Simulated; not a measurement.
The calculation used DFT PBE, scalar-relativistic, plane waves, PAW, and for the lanthanide a 4f-in-core norm-conserving potential. Settings: cutoff 690 eV, Γ-centred meshes spaced at most about 0.3 Å⁻¹, and about 0.25 Å⁻¹ or finer for metals (2π included), Gaussian smearing. No spin polarisation.

Temperature and zero-point effects are left out.

**Question.** Which of these relaxed structures of SmO₃ is the lowest in energy?
A.

```xyz
4
Lattice="4.1298 0.0000 0.0000 -2.0649 3.5765 0.0000 0.0000 0.0000 3.1515" Properties=species:S:1:pos:R:3 pbc="T T T"
Sm    0.0000    0.0000    0.0000
O     2.0649    0.0000    1.5758
O    -1.0325    1.7883    1.5758
O     1.0325    1.7883    1.5758
```

B.

```xyz
4
Lattice="4.0938 0.0000 0.0000 -2.0469 3.5454 0.0000 0.0000 0.0000 4.4693" Properties=species:S:1:pos:R:3 pbc="T T T"
Sm    0.0000    0.0000    2.2346
O     0.0000    0.0000    0.0000
O     0.0000    2.3636    2.9729
O     0.0000    2.3636    1.4963
```

C.

```xyz
4
Lattice="3.5482 0.0000 0.0000 0.0000 3.5482 0.0000 0.0000 0.0000 3.5482" Properties=species:S:1:pos:R:3 pbc="T T T"
Sm    0.0000    0.0000    0.0000
O     0.0000    1.7741    1.7741
O     1.7741    1.7741    0.0000
O     1.7741    0.0000    1.7741
```

**Answer.** B. The next of these, C, lies 187 meV/atom higher. Forms: B P-6m2; C Pm-3m; A P6/mmm. Counting O atoms around Sm (those within 1.25 times the shortest such distance or 1.15 times the sum of covalent radii, 1.27 where that leaves under three; a plus sign parts nearer from farther groups): B has Sm 2+6; C has Sm 12; A has Sm 12. B holds O–O pairs (shortest 1.48 Å, as in peroxide) (bonds between like non-metal atoms; other contacts aren't counted). All come from invented guesses. The lowest form computed isn't among them: it has space group P1 (No. 1), 13.4 Å³/atom and lies 0.40 eV/atom below the best shown.

In P-6m2, Pm-3m, P6/mmm an odd number of valence electrons (the lanthanide is held trivalent, its 4f shell in the core) allows no gap without spin; another valence of the lanthanide, a larger cell or a magnetic state could open one. Cells relaxed within their symmetry can be saddle points. Some structure types and database cells were kept out of the candidates from the start, so a known form may be missing.

The lanthanide is trivalent by construction, without f bands, f moments or other valences.
